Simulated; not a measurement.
The relaxed structure here is a generated cell of Mg: the first start was made by placing the elements on the sites of a structure type, and the end was not matched to a known phase here, so it may be hypothetical. Known forms of Mg include space group No. 194.

A relaxed structure of Mg. Space group P6/mmm (No. 191). Calculation: r2SCAN (plane waves to 500 eV, PAW, scalar-relativistic).

```cif
data_Mg3
_chemical_formula_sum 'Mg3'
_space_group_name_H-M_alt 'P6/mmm'
_space_group_IT_number 191
_space_group_name_Hall '-P 6 2'
_cell_length_a 5.06711
_cell_length_b 5.06711
_cell_length_c 3.08154
_cell_angle_alpha 90.000
_cell_angle_beta 90.000
_cell_angle_gamma 120.000
loop_
_atom_site_label
_atom_site_type_symbol
_atom_site_symmetry_multiplicity
_atom_site_Wyckoff_symbol
_atom_site_fract_x
_atom_site_fract_y
_atom_site_fract_z
_atom_site_occupancy
Mg1 Mg 1 a 0.00000 0.00000 0.00000 1
Mg2 Mg 2 d 0.33333 0.66667 0.50000 1
```

For Mg, the volume per atom is 22.84 Å³ and the band gap is zero (metallic). The density of states at the Fermi level is about 0.37 states/eV/atom (0.05 eV Fermi–Dirac broadening, 11×11×15 k-mesh). The shortest distances is Mg–Mg 2.93 Å and the k-mesh is 11×11×15.

No spin polarisation in the result.

The run could not lower the symmetry of its start; a shaken copy of this end point relaxes with r2SCAN to I4/mmm (No. 139), 0.04 eV/atom lower.
